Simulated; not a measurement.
Ti2Te2P in space group R-3m (No. 166; Ti on 6c, Te on 6c, P on 3a), the unnamed program at the PBE+D3(BJ) level (PAW), all energies at zero smearing, with the estimated change up to a 700 eV cutoff added, with one set of potentials and settings (totals compare only within such a set). Cell of 5 atoms (2 Ti, 2 Te, 1 P): -19722.208 eV.

```csv
element,reference phase,E (eV/atom)
Ti,"P6/mmm, 3 atoms in the cell",-2500.3009
Te,"P3_221, 3 atoms in the cell",-6980.3969
P,"Cmce, 4 atoms in the cell",-756.0406
```

Formation energy per atom, worked out: (-19722.208 − 2×(-2500.3009) − 2×(-6980.3969) − 1×(-756.0406))/5 = -0.954 eV/atom (-92 kJ per mol of atoms), at 0 K, without zero-point energy or fitted corrections.

The workflow started from a Materials Project entry (that database holds measured and hypothetical structures alike); the Crystallography Open Database copy checked does not list it. Whether it is the stable phase at ambient conditions was not checked. The PBE+D3(BJ) relaxation kept the symmetry of its start; of distortions, only those at the zone centre were tested. No spin polarisation was allowed. The references are the lowest solids computed at this level, not always the standard phases. Scalar-relativistic: spin–orbit coupling is off unless named, which matters more the heavier the elements.

Potentials: the later of the program's two PAW sets.
